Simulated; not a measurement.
Total density of states per atom from PBEsol (plane waves, PAW), in 0.25 eV bins, energy from the Fermi level:

```
E (eV) | states/eV/atom
    -7.85 | ############################## 7.91
    -7.60 | #### 1.09
    -7.35 | ## 0.53
    -7.10 |  0.01
    -6.85 |  0.00
    -6.60 |  0.00
    -6.35 |  0.00
    -6.10 |  0.00
    -5.85 |  0.00
    -5.60 |  0.00
    -5.35 |  0.01
    -5.10 | # 0.26
    -4.85 | ## 0.41
    -4.60 | ## 0.58
    -4.35 | #### 1.08
    -4.10 | ### 0.75
    -3.85 | # 0.31
    -3.60 | # 0.27
    -3.35 | # 0.36
    -3.10 | ## 0.41
    -2.85 | ## 0.45
    -2.60 | ## 0.51
    -2.35 | ## 0.64
    -2.10 | ### 0.69
    -1.85 | ### 0.69
    -1.60 | ### 0.69
    -1.35 | ### 0.70
    -1.10 | ### 0.71
    -0.85 | ### 0.72
    -0.60 | ### 0.67
    -0.35 | ## 0.63
    -0.10 | ## 0.50
     0.15 |  0.04
     0.40 |  0.06
     0.65 |  0.07
     0.90 |  0.09
     1.15 |  0.11
     1.40 | # 0.14
     1.65 | # 0.16
     1.90 | # 0.19
     2.15 | # 0.23
     2.40 | # 0.27
     2.65 | # 0.33
     2.90 | ## 0.47
     3.15 | ## 0.65
     3.40 | ## 0.61
     3.65 | # 0.33
     3.90 | # 0.14
     4.15 |  0.10
     4.40 | # 0.29
     4.65 | ## 0.41
```

Problem. Pick the material that matches.
(A) GaSb, rock salt
(B) LiF, rock salt
(C) CdSe, rock salt
(D) CaS, rock salt

Solution. C, CdSe, rock salt. Within 0.5 eV of the Fermi level: Se 4p 84 %, Cd 5s 8 %. Projections are on Löwdin-orthogonalised atomic valence shells; empty p or d shells of many metals are not among them.

Space group Fm-3m (rock salt). This is a known high-pressure phase of the composition, computed here at zero pressure and temperature. The PBEsol relaxation kept the symmetry of its start; of distortions, only those at the zone centre were tested. Scalar-relativistic: spin–orbit coupling is off unless named, which matters more the heavier the elements.

Potentials: the later of the program's two PAW sets.
